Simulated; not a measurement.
PtS in space group P4_2/mmc (No. 131; Pt on 2c, S on 2e) at seven volumes, PBEsol (plane waves, PAW), shape and atoms relaxed at each. One row is withheld.

```
V (Å³/atom)  P (GPa)
-----------  -------
16.671         15.53
17.220          9.63
17.770          4.47
18.319         -0.01
18.869         -3.87
19.419         -7.17
19.968             ?
```

Fit the shown pressures and predict the withheld one.

Third-order Birch–Murnaghan: P = (3/2)B₀(x^(7/2) − x^(5/2))[1 + (3/4)(B′ − 4)(x − 1)] with x = (V₀/V)^(2/3). Least squares on the six rows gives V₀ = 18.321 Å³/atom, B₀ = 137.9 GPa, B′ = 3.78. At V = 19.968, x = 0.9442 and P = -10.09 GPa. The run itself gave -9.99 GPa.

The workflow started from a Materials Project entry (that database holds measured and hypothetical structures alike); the Crystallography Open Database files this formula in space group No. 131, but the cells were not matched. Whether it is the stable phase at ambient conditions was not checked. Symmetry was held in the PBEsol relaxation; its stability against distortions is not shown here. The run is not spin-polarised. Spin–orbit coupling is left out wherever it is not named.

Potentials: the later of the program's two PAW sets.
